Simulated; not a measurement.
How much do the gradients of Bi₂Te₂PbS₂ depend on the method?

Cell: an entry of the Crystallography Open Database (COD; perhaps a calculated or model structure), ions relaxed with PBE at fixed cell.

Space group R-3m:H (No. 166); a = 4.2701, c = 40.4129 Å, γ = 120.00°.

```csv
site,Wyckoff,site symmetry,x,y,z
Bi,6c,3m,0.0000,0.0000,0.5815
Te,6c,3m,0.0000,0.0000,0.8706
Pb,3a,-3m,0.0000,0.0000,0.0000
S,6c,3m,0.0000,0.0000,0.2914
```

One atom of each set is listed; the run and its k-mesh use a cell of 7 atoms with edges of 13.69, 13.69, 13.69 Å.

First run. Computed with an electronic-structure code: DFT, PBE, plane waves and PAW, scalar-relativistic, 420 eV cutoff, Γ-centred 8×8×8 k-points, Fermi–Dirac smearing 0.02 eV.

```
site  V_zz (10²¹ V/m²)     η
  Bi             -0.95  0.00
  Te              0.78  0.00
  Pb              0.92  0.00
   S             0.004  0.00
```

Second run. The same atoms and settings, except that the functional is r2SCAN and the cutoff is 500 eV.

Q: Given the first result, estimate the second.

A: 

```tsv
site	V_zz	η	change of V_zz
Bi	-0.88	0.00	+0.07
Te	0.018	0.00	-0.76
Pb	0.87	0.00	-0.05
S	-0.064	0.00	-0.07
```

The largest change of V_zz is on Te, from 0.78 to 0.018. In per cent, |V_zz| changes by -7 on Bi, -98 on Te, -5 on Pb (all sites that start above 0.5).

Spin–orbit coupling is left out, which by the program's warning shifts gradients at and beside heavy atoms such as Bi and Pb by some per cent, and by up to a factor of two.
For the first run: With a gap of 0.3 eV on this mesh, small gradients can still move by 0.1 × 10²¹ V/m² or more as the k-mesh gets denser.
For the second run: With a gap of 0.6 eV on this mesh, small gradients can still move by 0.1 × 10²¹ V/m² or more as the k-mesh gets denser.

Time and hardware: of two timed runs behind this (inputs of 7 atoms), the shorter took 4.8 min of wall time and the longer 5.3 min, on one thread of Arm Neoverse N1. Launch command: `dft run input.yaml --threads 1 --pin off --max-ram 3072MiB --backend cpu --events-out ev --progress --plain --runs-dir out`. The hosts were shared with other jobs. The program was a development build.
